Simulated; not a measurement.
Sensitivity of the gradients in MoS2 with hydrogen replacing S to the input

Cell: a supercell of MoS2 (space group P6_3/mmc) built from an entry of the Crystallography Open Database (COD), with all atoms left at the host's positions.

Space group P3m1 (No. 156); a = 6.3380, c = 12.3240 Å, γ = 120.00°.

| site | Wyckoff | site symmetry | x | y | z |
| --- | --- | --- | --- | --- | --- |
| Mo1 | 1a | 3m. | 0.0000 | 0.0000 | 0.2500 |
| Mo2 | 3d | .m. | 0.0000 | 0.5000 | 0.2500 |
| Mo5 | 3d | .m. | 0.1667 | 0.8333 | 0.7500 |
| Mo8 | 1c | 3m. | 0.6667 | 0.3333 | 0.7500 |
| H | 1a | 3m. | 0.0000 | 0.0000 | 0.6230 |
| S10 | 3d | .m. | 0.0000 | 0.5000 | 0.6230 |
| S13 | 3d | .m. | 0.1667 | 0.8333 | 0.1230 |
| S16 | 1c | 3m. | 0.6667 | 0.3333 | 0.1230 |
| S17 | 1a | 3m. | 0.0000 | 0.0000 | 0.8770 |
| S18 | 3d | .m. | 0.0000 | 0.5000 | 0.8770 |
| S21 | 3d | .m. | 0.1667 | 0.8333 | 0.3770 |
| S24 | 1c | 3m. | 0.6667 | 0.3333 | 0.3770 |

One atom of each set is listed.

Reference run. All values are calculated (DFT, PBE, plane waves and PAW, scalar-relativistic, 420 eV cutoff, Γ-centred 4×4×2 k-points, Fermi–Dirac smearing 0.01 eV, cell charge +1), not measured.

**Question.** The input is changed as follows: `kpoints.mp_grid.grid`: [4, 4, 2] → [1, 1, 1]; `scf.max_iter`: not typed → 75. What happens to V_zz (10²¹ V/m²) and η?

**Answer.** 

```csv
site,V_zz reference,η reference,V_zz changed,η changed
Mo1,-6.92,0.00,-4.75,0.00
Mo2,-6.95,0.01,-4.59,0.03
Mo5,-11.32,0.69,14.16,0.76
Mo8,-9.41,0.00,-7.99,0.00
H,-0.043,0.00,0.033,0.00
S10,-4.02,0.60,-12.27,0.72
S13,-4.77,0.01,-10.06,0.00
S16,-4.74,0.00,-9.89,0.00
S17,-4.62,0.00,-11.93,0.00
S18,-6.60,0.53,-13.61,0.64
S21,-5.00,0.01,-10.23,0.00
S24,-4.58,0.00,-9.72,0.00
```

The largest change of V_zz along a kept axis is on S10, from -4.02 to -12.27. V_zz changes sign on H (same axis). On Mo5 the largest principal value lies along another axis in the second run, so the two V_zz can't be compared directly. SCF iterations: 16 and 20. The changed input holds the Γ point alone as its k-mesh, so its numbers aren't properties of the crystal.

On the reference run: The run isn't spin-polarised, and a state with spin may lie lower. The defect repeats with the cell of 24 atoms, so it feels its images: sites between two images don't show the values beside a lone defect, and zeros or small values of η there can come from the images' arrangement. Mo and S carry a gradient in the pure host already, so the values there aren't the defect's effect alone. A uniform background compensates the cell's charge. The defect cell has no gap above 0.1 eV on its mesh, so the values can hang on the smearing and the k-mesh. Without spin–orbit coupling (the program notes it for Mo) the gradients can shift by some per cent, and by up to a factor of two, as the program warns. The neighbours have not yet relaxed around the defect (largest force 1.7 eV/Å), so a real crystal will differ.

Time and hardware: of two timed runs behind this (inputs of 24 atoms), the shorter needed 14 s of wall time and the longer 83 s, on one thread of Arm Neoverse V1. Launch command: `dft run input.yaml --threads 1 --pin off --max-ram 3072MiB --backend cpu --events-out ev --progress --plain --runs-dir out`. The machines were shared, so the times are rough. The program was a development build.
